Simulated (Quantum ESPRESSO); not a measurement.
```yaml
crystal:
  lattice:
    - [5.37089, 0.00000, 0.00000]
    - [-2.68544, 4.65132, 0.00000]
    - [0.00000, 0.00000, 6.30033]
  atoms:
    - { symbol: Mg, position: [0.00000, 0.00000, 0.01041] }
    - { symbol: Sc, position: [0.33333, 0.66667, 0.69078] }
    - { symbol: Al, position: [0.66667, 0.33333, 0.28562] }
    - { symbol: H, position: [0.83093, 0.16907, 0.19485] }
    - { symbol: H, position: [0.15759, 0.84241, 0.82864] }
    - { symbol: H, position: [0.83093, 0.66185, 0.19485] }
    - { symbol: H, position: [0.15759, 0.31518, 0.82864] }
    - { symbol: H, position: [0.33815, 0.16907, 0.19485] }
    - { symbol: H, position: [0.68482, 0.84241, 0.82864] }
    - { symbol: H, position: [0.33333, 0.66667, 0.39635] }
    - { symbol: H, position: [0.66667, 0.33333, 0.54638] }
```
The cell was made here from a computed Materials Project entry: one of 2 Al replaced by Sc, cell and atoms relaxed (PBE without dispersion, pw.x of a modified build of Quantum ESPRESSO, symmetry kept). The parent is Mg(AlH4)2 in P-3m1; whether this form has been observed was not checked. The swapped cell is a model, not a known phase. Stability against distortions was not tested. The run has no spin polarisation.

A lattice sum over point charges, one formal value an element (Mg +2, Al +3, H -1, Sc +3), with no Sternheimer factor, costs far less than a self-consistent run. Taken along the main axis of each site's self-consistent tensor, it gives:

```tsv
site	V along that axis, point charges (a.u.)
Sc (atom 2)	-0.018
Al (atom 3)	0.003
H1 (atoms 4, 6, 8)	0.242
H2 (atoms 5, 7, 9)	0.198
H3 (atom 10)	0.117
H4 (atom 11)	0.166
```

Task: How do the values of the PAW reconstruction of the field gradient on a scalar-relativistic PBE ground state (Quantum ESPRESSO, JTH datasets) compare?

Result: 
```csv
site,"Vzz, PAW (a.u.)",PAW over point charges
Sc,-0.558,32
Al,-0.108,-32
H1,0.135,0.6
H2,0.111,0.6
H3,0.052,0.5
H4,0.086,0.5
```
Along that axis the sign differs on Al.  Cores are frozen. Against all-electron runs on small test molecules, this scheme's |Vzz| missed by −11 % on Sc, −7 % on Al, −3 to +1 % on H.
